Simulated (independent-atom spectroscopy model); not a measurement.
## Microprobe k-ratios of PbSO₃

Material: PbSO₃, density 6.458 g/cm³ (from a cell in the Crystallography Open Database). k-ratios are calculated against notional pure-element standards by Monte Carlo with 8000 tracks; absorption is included, secondary fluorescence is not, and H to Be give no line. Absorption of lines under 1 keV comes from tables that are poor there, so their k-ratios are uncertain by tens of per cent; lines near an edge of the matrix are ill-defined too.

Beam 20 keV at normal incidence, take-off angle 40°.

| line | mass share (%) | k-ratio | k / mass fraction | escaping fraction | mean depth (nm) |
| --- | --- | --- | --- | --- | --- |
| Pb Mα | 72.1 | 0.663 | 0.92 | 0.73 | 440 |
| S Kα | 11.2 | 0.108 | 0.97 | 0.72 | 440 |
| O Kα | 16.7 | 0.0466 | 0.28 | 0.11 | 490 |

Run: 0.61 s of CPU time on 1 thread of Intel(R) Xeon(R) Processor @ 2.60GHz (shared host), peak memory 0.87 GiB. The time includes the standards where they had not yet been cached.
